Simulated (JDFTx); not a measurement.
TaRu(100) slab cut from bulk TaRu (space group P4/mmm, indices of the conventional cell, lattice of the Materials Project entry mp-1601, not re-optimised): 5 atoms in 5 planes, a 1x1 cell of 10.37 Å² (|a| = 3.041, |b| = 3.410 Å), 6.1 Å between the outermost planes, Ru outermost, slab composition Ta2Ru3, cell height 22.1 Å, 8×6×1 k mesh, Fermi smearing 0.01 Ha, no spin polarisation. Whether this polymorph is the ambient one wasn't checked. Neither spin polarisation nor a larger cell was tried.

All numbers are PBE, GBRV ultrasoft potentials, plane waves to 20/100 Ha results from JDFTx (a modified build), not measurements. Vacuum. The outer atoms relax from bulk positions, keeping the cell's symmetry; the lattice is not PBE's own optimum in this code, and that strain can shift the moves by a few hundredths of an ångström. Input:

```
lattice \
  5.7465815559 0.0000000000 0.0000000000 \
  0.0000000000 6.4436448315 0.0000000000 \
  0.0000000000 0.0000000000 41.7629473542
coords-type Lattice
ion Ru 0.0000000000 0.0000000000 -0.1376000000 1
ion Ru 0.0000000000 0.0000000000 0.0000000000 0
ion Ru 0.0000000000 0.0000000000 0.1376000000 1
ion Ta 0.5000000000 0.5000000000 -0.0688000000 0
ion Ta 0.5000000000 0.5000000000 0.0688000000 0
ion-species pseudo/ru_pbe_v1.2.upf
ion-species pseudo/ta_pbe_v1.upf
elec-cutoff 20 100
elec-ex-corr gga-PBE
coulomb-interaction Slab 001
coulomb-truncation-embed 0 0 0
kpoint-folding 8 6 1
elec-smearing Fermi 0.01
lcao-params 10
elec-n-bands 49
electronic-scf nIterations 100 energyDiffThreshold 1e-07
ionic-minimize nIterations 10 energyDiffThreshold 1e-5 knormThreshold 4e-4
dump-name vac.$VAR
dump End State Ecomponents EigStats BandEigs Forces ElecDensity IonicPositions Fillings Kpoints Dtot
```

**Question.** How far do the free atoms of the upper face move along the normal, and how much energy is released?

**Answer.** Ru (atom 3) -0.22 Å (positive: outward). The free energy falls by 0.478 eV per cell, 369 mJ/m².
